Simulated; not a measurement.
## Data sheet: CoIrN$_{2}$ (DFT)

CoIrN₂:
```
CoIrN2
1.0
    1.35617     0.78298     6.06852
   -1.35617     0.78298     6.06852
    0.00000    -1.56597     6.06852
Co Ir N
1 1 2
Direct
  0.50000   0.50000   0.50000
  0.00000   0.00000   0.00000
  0.89363   0.89363   0.89363
  0.10637   0.10637   0.10637
```
The run is spin-polarised; directions of the spins, atom by atom: ↑ 0 0 0.

Space group R-3m (No. 166); conventional cell a = b = 2.712 Å, c = 18.206 Å, α = β = 90.00°, γ = 120.00°.

Method: DFT-r²SCAN with PAW potentials. Geometry: relaxed at this level of theory. Other levels are named where they apply.

Cell and energy:

* **Volume per atom**: 9.67 Å³
* **Density**: 11.99 g/cm³
* **Formation energy from the elements (no fitted shifts)**: 0.33 eV/atom

Electronic structure:

- Electronic character: metallic (no gap)
- Density of states at the Fermi level: 0.61 states/eV per atom (mean over ±0.08 eV)

Magnetism:

- Magnetic order = ferromagnetic
- Net moment = 0.17 μB per atom

Charges:

- Bader charges: Co +1.26, Ir +0.61, N -0.93 e

The start of the workflow was typed in or built on a structure type; neither database checked (COD, Materials Project) lists it. Its standing as an ambient phase is unchecked. Symmetry was held in the r²SCAN relaxation; its stability against distortions is not shown here. The final state is ferromagnetic, the only order run, not a proven ground state. Its formation energy is positive at this level, so the cell may be metastable or incomplete. Other orbital occupations within this spin state were not tried. No Hubbard U is applied. For itinerant 3d metals, meta-GGAs of the SCAN family and hybrids are commonly reported to give too large moments. The references are the lowest solids computed at this level, not always the standard phases (solids in place of the gases). Scalar-relativistic: spin–orbit coupling is off unless named, which matters more the heavier the elements.

Potentials: the earlier of the program's two PAW sets.
